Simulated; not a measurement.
Sn2Pt (cubic Laves (MgCu2 type)), relaxed and computed with several functionals (plane waves, PAW).

```csv
functional,a (Å),ΔH_f (eV/atom)
r²SCAN,?,?
PBE,8.357,0.62
PBEsol,8.201,0.67
```

Q: What belongs in the gaps?

A: 
- r²SCAN, a (Å): 8.283
- r²SCAN, ΔH_f (eV/atom): 0.78

Constructed cells (a structure type filled with these elements, in neither database checked): Sn2Pt, cubic Laves (MgCu2 type). All cells were relaxed under the symmetry of their starts (and spin orders); stability against distortions was not tested throughout. Named crystals with no word on spin ran without spin polarisation. Spin–orbit coupling is left out wherever it is not named.

Potentials: the earlier of the program's two PAW sets. The files were generated under PBE; for other functionals the program regenerates the frozen cores, and for LDA and PBEsol the local potential too.

The program is a plane-wave DFT code.

Formation energies count from the lowest solids of the elements computed at the same level, not from gases.
